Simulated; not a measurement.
With r²SCAN in a plane-wave PAW code, SnO₂ in the cubic phase (Pa-3; Sn on 4a, O on 8c) relaxes to a = 5.101 Å. Sn has 6 nearest neighbours from 2.08 Å (octahedral); O has 3 nearest neighbours from 2.08 Å (trigonal planar). Its formation energy from the elements is -1.74 eV/atom, with no fitted shifts.

The Kohn–Sham gap is 1.59 eV (indirect). The screened hybrid HSE06 puts the gap at 2.57 eV. Gap from r²SCAN with spin–orbit coupling: 1.60 eV. The electron mass is 0.17 mₑ (isotropic). The hole mass is 1.5, 1.6, 7.6 mₑ (principal values).

The bulk modulus is 229 GPa. Bader charges are Sn +2.60, O -1.30 e.

The first step of the workflow began from a Materials Project structure, measured or hypothetical; the Crystallography Open Database copy checked does not list it. It is not the phase usual at ambient conditions (space group No. 136). The cell was relaxed with r²SCAN under the symmetry of its start; its stability against distortions is not shown here. The references are the lowest solids computed at this level, not always the standard phases (solids in place of the gases). Scalar-relativistic: spin–orbit coupling is off unless named, which matters more the heavier the elements.

Potentials: the later of the program's two PAW sets.
